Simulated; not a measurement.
Consider the following.

ScGeCN:
```
CELL_PARAMETERS angstrom
      3.37899     0.00000     0.00000
     -1.68950     2.92629     0.00000
      0.00000     0.00000     5.28879
ATOMIC_POSITIONS crystal
  Sc 0.33333 0.66667 0.52620
  Ge 0.66667 0.33333 0.99923
  C  0.33333 0.66667 0.09267
  N  0.66667 0.33333 0.63189
```

This is the PBEsol-relaxed structure. Tensor components refer to the Cartesian frame of this cell.

All from PBEsol in a plane-wave PAW code, unless another level is named. Give the Poisson's ratio.

0.32.

What about the elastic constants (relaxed ions, GPa)?

C11 = 285, C12 = 108, C13 = 103, C14 = 0.6, C33 = 188, C44 = 44.3.

Space group P3m1. The start of the workflow was typed in or built on a structure type; neither database checked (COD, Materials Project) lists it. Whether it is the stable phase at ambient conditions was not checked. Symmetry was held in the PBEsol relaxation; whether a distortion lowers the energy is not shown. No spin polarisation was allowed.

Potentials: the earlier of the program's two PAW sets. The files were generated under PBE; for other functionals the program regenerates the frozen cores, and for LDA and PBEsol the local potential too.
